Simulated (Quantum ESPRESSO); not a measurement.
```cif
data_CdMgTe2
_chemical_formula_sum 'Mg1 Cd1 Te2'
_space_group_name_H-M_alt 'P-4m2'
_space_group_IT_number 115
_space_group_name_Hall 'P -4 -2'
_cell_length_a 4.59872
_cell_length_b 4.59872
_cell_length_c 6.39065
_cell_angle_alpha 90.000
_cell_angle_beta 90.000
_cell_angle_gamma 90.000
loop_
_atom_site_label
_atom_site_type_symbol
_atom_site_symmetry_multiplicity
_atom_site_Wyckoff_symbol
_atom_site_fract_x
_atom_site_fract_y
_atom_site_fract_z
_atom_site_occupancy
Mg1 Mg 1 c 0.50000 0.50000 0.50000 1
Cd1 Cd 1 a 0.00000 0.00000 0.00000 1
Te1 Te 2 g 0.00000 0.50000 0.25362 1
```

Cell and atoms were relaxed with PBEsol from Materials Project entry mp-1222011, within its symmetry.

Q: What does PBE (stringent potentials; pw.x of Quantum ESPRESSO, ONCV potentials, without SOC) give for the electronic structure near the Fermi level?

A: The PBE gap is direct, 1.54 eV at Γ. Spin-orbit coupling is left out, which matters for elements this heavy: edges can move by tenths of an eV.

The structure is a Materials Project entry; no match was found in the copy of COD used, and its stability was not checked.
